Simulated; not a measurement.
## Course of a relaxation: Hf3N2

A trial structure of Hf3N2 was built thus: random cell by space group and Wyckoff sites (P6/mmm, No. 191). Lengths were set from tabulated atomic sizes, so they are only a guess.

```yaml
crystal:
  lattice:
    - [4.71533, 0.00000, 0.00000]
    - [-2.35766, 4.08359, 0.00000]
    - [0.00000, 0.00000, 4.37784]
  atoms:
    - { symbol: Hf, position: [0.50000, 0.00000, 0.00000] }
    - { symbol: Hf, position: [0.00000, 0.50000, 0.00000] }
    - { symbol: Hf, position: [0.50000, 0.50000, 0.00000] }
    - { symbol: N, position: [0.00000, 0.00000, 0.19615] }
    - { symbol: N, position: [0.00000, 0.00000, 0.80385] }
```

Computed with DFT PBE, scalar-relativistic, plane waves, PAW. Cutoff 420 eV, Gaussian smearing, Γ-centred meshes. Cell and atoms relax first on a coarse mesh and then on a finer one. In between, the cell is made exact in the group found at 0.06 Å. In metals the finer mesh still leaves noise of several meV/atom or more. The steps can't lower the symmetry of their start. No spin polarisation.

Steps on the 6×6×4 mesh (5 atoms, 14 steps). The free energy counts from the last step; some steps are skipped; the plane-wave basis is renewed at times, which shifts energy and pressure.

```csv
step,ΔF (meV/atom),V (Å³/atom),P (GPa),largest force component (eV/Å)
1,831.2,16.86,28.30,2.738
2,430.1,18.34,9.41,2.587
4,157.6,18.28,1.71,0.733
5,124.0,17.93,2.73,0.854
7,59.4,18.05,0.27,0.107
8,106.7,17.78,2.50,1.377
10,55.8,18.07,-0.03,0.017
11,8.7,18.07,2.56,0.101
13,1.3,18.73,0.18,0.027
14,0.0,18.73,0.18,0.025
```

The relaxed structure, after a last relaxation on the converged mesh:

```
Hf N
1.0
     5.74098    0.00000    0.00000
    -2.87049    4.97183    0.00000
     0.00000    0.00000    3.33367
Hf N
3 2
Cartesian
  2.8705 0.0000 0.0000
  -1.4352 2.4859 0.0000
  1.4352 2.4859 0.0000
  0.0000 0.0000 0.5882
  0.0000 0.0000 2.7455
```

The symmetry stays P6/mmm (No. 191). The volume per atom grows by 12.9 %, from 16.9 to 19.0 Å³. The shortest distance goes from 1.72 Å (N–N) to 1.18 Å (N–N). The ratio c/a of the conventional cell changes by a factor of 0.63. The energy falls by about 0.82 eV/atom (the start's value is from the coarse mesh). Hf is surrounded by 4 Hf at 2.87 Å, 4 N at 2.93 Å and 2 Hf at 3.33 Å; N has 1 N at 1.18 Å, 1 N at 2.16 Å and 6 Hf at 2.93 Å.

| Property | Result |
| --- | --- |
| Volume per atom | 19.03 Å³ |
| Density | 9.83 g/cm³ |
| Energy over the elements | +1.19 eV/atom |
| Gap on the 12×12×12 mesh of the 5-atom cell | 0 eV (a metal) |

Formation energies are uncorrected and refer to the elements' standard structures at the same level (N₂ as a molecule).

The last run used Gaussian smearing of 0.10 eV. Spin–orbit coupling, which can matter for Hf, is left out. A structure relaxed within its symmetry needn't be a true minimum. In all, the 4 runs took 7.4 min on 1 thread of Arm Neoverse V1, on a shared host. Another cell of Hf3N2 relaxed alike, in R-3m (a Materials Project cell), lies 2.59 eV/atom lower, so this cell isn't the stable form at this level.
